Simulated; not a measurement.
## LuIn2IO4: settings compared

The input file (plane waves):

```yaml
crystal:
  lattice:
    - [3.732141, 0.0, 0.0]
    - [0.0, 3.732141, 0.0]
    - [0.0, 0.0, 9.200955]
  atoms:
    - { symbol: In, position: [0.5, 0.5, 0.7428] }
    - { symbol: In, position: [0.5, 0.5, 0.2572] }
    - { symbol: I, position: [0.0, 0.0, 0.5] }
    - { symbol: O, position: [0.5, 0.0, 0.86] }
    - { symbol: O, position: [0.0, 0.5, 0.86] }
    - { symbol: O, position: [0.5, 0.0, 0.14] }
    - { symbol: O, position: [0.0, 0.5, 0.14] }
    - { symbol: Lu, position: [0.0, 0.0, 0.0] }
  symmetry: { tolerance: 0.0003 }
kpoints:
  mp_grid: { grid: [5, 5, 2], shift: [0, 0, 0] }
magnetization:
  spin_polarized: false
scf:
  occupations: { method: fermi_dirac, width: 0.0259 }
hamiltonian:
  pseudopotentials: { kind: paw }
  xc: pbesol
basis:
  ecutwfc: 420
output:
  forces: true
  stress: true
  eigenvalues: true
  write_density: true
  write_potential: true
  elf: true
  volumetric_format: npy
relax:
  max_steps: 40
  cell: {}
```

Run with:

```bash
dft run input.yaml --threads 1 --pin off --max-ram 2560MiB --backend cpu --events-out ev --progress --plain --runs-dir out
```

Origin of the cell: a known structure type with other elements, at an estimated volume, so it need not be a known compound.

Output of this run (shortened):

```
Pseudopotentials: kind: paw
Pseudopotential: In, paw, valence charge 13, recommended cutoff 420 eV (normal), In.paw
Pseudopotential: I, paw, valence charge 17, recommended cutoff 420 eV (normal), I.paw
Pseudopotential: O, paw, valence charge 6, recommended cutoff 420 eV (normal), O.paw
Pseudopotential: Lu, paw, valence charge 25, recommended cutoff 420 eV (normal), Lu.paw
Functional definition: PBEsol
  exchange = pbesol_x
  correlation = pbesol_c
Crystal: 8 atoms, lattice volume = 128.159 Å³
Basis set: ecut = 420 eV, 2503 PW (Γ), exchange–correlation on 50×50×128 points (8 copies of the dense FFT grid, shifted against one another)
Bands: 56, of which v1, the nominal top of the filled ones, is band 46 counted from 1 (45 counted from 0)
Symmetry: 16 space group operations
Space group: P4/mmm (ITA 123), of the structure as read, at distance tolerance 1.5e-3 Å
k-points: 12 of 50
[… 12 lines left out …]
Initial density: superposition of atomic densities (neutral atoms: chi_scale 0, normalization atom), corrected by the library's trained network
Functional: x = pbesol(κ = 0.804, μ = 0.123457), c = pbesol(β = 0.046)
SCF iter   1: F=—  HF=-35341.613382 eV  Δρ=1.69e-2  dr2=5.93e-1  defer=5
SCF iter   2: F=—  HF=-35341.813008 eV  Δρ=2.75e-2  dr2=2.33e0  defer=37  recentre
SCF iter   3: F=—  HF=-35341.530084 eV  Δρ=5.24e-3  dr2=9.26e-2  defer=36
SCF iter   4: F=—  HF=-35341.517941 eV  Δρ=9.85e-4  dr2=1.82e-3  defer=40
SCF iter   5: F=—  HF=-35341.517571 eV  Δρ=5.72e-4  dr2=8.11e-4  defer=40
SCF iter   6: F=—  HF=-35341.517487 eV  Δρ=2.45e-4  dr2=1.13e-4  defer=40
SCF iter   7: F=—  HF=-35341.517485 eV  Δρ=8.95e-5  dr2=1.17e-5  defer=40
SCF iter   8: F=—  HF=-35341.517425 eV  Δρ=5.45e-5  dr2=7.98e-6  defer=40
SCF iter   9: F=—  HF=-35341.517424 eV  Δρ=1.16e-5  dr2=2.69e-7  defer=40
SCF iter  10: F=—  HF=-35341.517424 eV  Δρ=4.80e-6  dr2=1.01e-7
SCF iter  11: F=-35341.517424 eV  HF=-35341.517424 eV  Δρ=1.46e-6  dr2=4.37e-9
relax step   1: F+E_penalty+E_count = -35341.517424 eV  Δ(F+E_penalty+E_count) = +0.000e0 eV  max|allowed force component| = 1.542e0 eV/Å  Δτ_max = 0.0000 Å  P = +2.280 GPa  Ω = 128.159 Å³  ( […]
relax step   2: F+E_penalty+E_count = -35342.065705 eV  Δ(F+E_penalty+E_count) = -5.483e-1 eV  max|allowed force component| = 8.620e-1 eV/Å  Δτ_max = 0.0755 Å  P = -1.551 GPa  Ω = 131.923 Å³ […]
relax step   3: F+E_penalty+E_count = -35342.155416 eV  Δ(F+E_penalty+E_count) = -8.971e-2 eV  max|allowed force component| = 9.317e-2 eV/Å  Δτ_max = 0.0656 Å  P = -0.270 GPa  Ω = 132.981 Å³ […]
relax step   4: F+E_penalty+E_count = -35342.156311 eV  Δ(F+E_penalty+E_count) = -8.949e-4 eV  max|allowed force component| = 5.922e-2 eV/Å  Δτ_max = 0.0214 Å  P = +0.037 GPa  Ω = 133.342 Å³ […]
relax step   5: F+E_penalty+E_count = -35342.157617 eV  Δ(F+E_penalty+E_count) = -1.306e-3 eV  max|allowed force component| = 3.811e-3 eV/Å  Δτ_max = 0.0091 Å  P = +0.033 GPa  Ω = 133.129 Å³ […]
relax step   6: F+E_penalty+E_count = -35342.184185 eV  Δ(F+E_penalty+E_count) = -2.657e-2 eV  max|allowed force component| = 1.786e-3 eV/Å  Δτ_max = 0.0000 Å  P = +0.275 GPa  Ω = 133.129 Å³  stress off target by 4.16e-1 GPa […]
relax step   7: F+E_penalty+E_count = -35342.183880 eV  Δ(F+E_penalty+E_count) = +3.050e-4 eV  max|allowed force component| = 3.832e-3 eV/Å  Δτ_max = 0.0017 Å  P = -0.018 GPa  Ω = 133.416 Å³ […]
relax step   8: F+E_penalty+E_count = -35342.184825 eV  Δ(F+E_penalty+E_count) = -9.448e-4 eV  max|allowed force component| = 3.608e-3 eV/Å  Δτ_max = 0.0000 Å  P = -0.015 GPa  Ω = 133.416 Å³  stress off target by 1.54e-2 GPa […]
SCF 8 converged in 7 iterations: F = -35342.184825 eV  dr2 = 1.62e-11
basis re-selected at this cell: Δ(F+E_penalty+E_count) = -9.448e-4 eV, ΔP = +0.003 GPa vs the last step (what re-selecting the basis moved, of the pressure what is left beyond the Pulay corre […]
SCF converged after 7 iterations
Free energy (F): -35342.184825 eV
Harris-Foulkes:  -35342.184825 eV  (|F-HF|=1.46e-11)
Internal energy: -35342.184551 eV  (E = F + TS)
E sigma→0 (E₀):  -35342.184688 eV
Entropy (-TS):   -0.000274 eV (-0.034 meV/atom)
Fermi energy:    9.523808 eV
--- Per-component energies (eV) ---
  E_band       = -356.123015
  E_kinetic    = 1797.780330
  E_local      = -14407.959985  (includes V_loc(G=0)·N_el)
  E_nonlocal   = 1430.837123
  E_hartree    = 6304.677683
  E_xc         = -1059.750799
  E_vxc        = -957.429697  (∫ρ·V_xc dr)
  E_paw        = -20778.469846  (= ΣΔE_a)
  E_vpaw       = -828.716233  (= ΣTr[D̂ρ^β])
  E_aug_tail   = 0.009898  (compensation charges beyond the density's cutoff)
  E_ewald      = -8631.526222
  E_core_change = 2.217266  (= ΣΔE_core)
  E_smearing   = -0.000274  (= −TS)
  Σ components = -35342.184825   (vs F -35342.184825, Δ=0.00e0)
--- Forces (eV/Å), atoms counted from 1 ---
  atom   1  In     0.000000     0.000000     0.003608
  atom   2  In     0.000000     0.000000    -0.003608
  atom   3  I     -0.000000    -0.000000     0.000000
  atom   4  O      0.000000     0.000000    -0.000526
  atom   5  O      0.000000     0.000000    -0.000526
  atom   6  O     -0.000000     0.000000     0.000526
  atom   7  O      0.000000     0.000000     0.000526
  atom   8  Lu    -0.000000    -0.000000     0.000000
  max |Σ_I F_I| component: 3.47e-18 eV/Å
--- Stress (GPa, compression-positive) ---
       -0.015415       0.000000       0.000000
        0.000000      -0.015415       0.000000
        0.000000       0.000000      -0.014288
  P = ⅓ Tr σ = -0.0150 GPa (-0.150 kbar)
--- Relaxed structure (6 steps of the walk, 6 accepted, 2 SCFs on fresh bases) ---
  F+E_penalty+E_count = -35342.184825 eV   max|allowed force component| = 3.608e-3 eV/Å   (the final SCF, on the basis selected at the relaxed cell)
  cell:  # Å, volume = 133.4162 Å³
    - [3.872189, 0.0, 0.0]
    - [0.0, 3.872189, 0.0]
    - [0.0, 0.0, 8.898063]
  atoms:
    - { symbol: In, position: [0.500000, 0.500000, 0.758395] }
    - { symbol: In, position: [0.500000, 0.500000, 0.241605] }
    - { symbol: I, position: [0.0, 0.0, 0.500000] }
    - { symbol: O, position: [0.500000, 0.0, 0.850674] }
    - { symbol: O, position: [0.0, 0.500000, 0.850674] }
    - { symbol: O, position: [0.500000, 0.0, 0.149326] }
    - { symbol: O, position: [0.0, 0.500000, 0.149326] }
    - { symbol: Lu, position: [0.0, 0.0, 0.0] }
```

The same input was run again with these changes:

1. `basis.xc_grid` default → 3
2. `crystal.symmetry` { tolerance: 0.0003 } → { detect: false }; `scf.occupations.width` 0.0259 → default; `scf.occupations.method` fermi_dirac → tetrahedron_uncorrected; `basis.xc_grid` default → 3
3. `accuracy` default → low
4. `relax.max_steps` 40 → 1; `scf.max_iter` default → 50

```tsv
run	end	SCF iterations	volume (Å³/atom)	max force component (eV/Å)	moment (μB)	ΔE(σ→0) (meV/atom)
base	converged	62	16.68	0.004	–	0
1	converged	63	16.68	0.004	–	0.00
2	cut by time	154	–	–	–	–
3	converged	62	16.68	0.004	–	0.00
4	relaxation steps ran out	14	–	–	–	–
```

Energies are compared only where functional, datasets, charge and starting cell are the same.

Caveats of the base run: no spin-orbit coupling, though heavy elements are present; the relaxation held the start's symmetry, so the end may be a saddle point.

Time of the base run: 86 s on 1 thread of Arm Neoverse V1, with other jobs on the host, peak memory 0.46 GiB, from the program's own first density.
